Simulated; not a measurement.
Q: Na3Bi in space group P6_3/mmc (No. 194; Na on 4f, Na on 2b, Bi on 2c) is relaxed with PBEsol in a plane-wave PAW code. What lattice parameters of the conventional cell result?

A: a = 5.414 Å, c = 9.635 Å.

Q: Give the free coordinates with the occupied sites.

A: In one choice of origin and axes:

```json
[
 {"atom": "Na", "site": "4f", "symmetry": "3m.", "x": "0.6667", "y": "0.3333", "z": "0.0826"},
 {"atom": "Na", "site": "2b", "symmetry": "-6m2", "x": "0.0000", "y": "0.0000", "z": "0.2500"},
 {"atom": "Bi", "site": "2c", "symmetry": "-6m2", "x": "0.3333", "y": "0.6667", "z": "0.2500"}
]
```

The workflow started from a Materials Project entry (that database holds measured and hypothetical structures alike); the Crystallography Open Database files this formula in space group No. 194, but the cells were not matched. Its standing as an ambient phase is unchecked. The cell was relaxed with PBEsol under the symmetry of its start; whether a distortion lowers the energy is not shown. Axis ratios of metals converge slowly with the k-mesh, so a and c are less sure than the volume. Scalar-relativistic: spin–orbit coupling is off unless named, which matters more the heavier the elements.

Potentials: the earlier of the program's two PAW sets. The files were generated under PBE; for other functionals the program regenerates the frozen cores, and for LDA and PBEsol the local potential too.
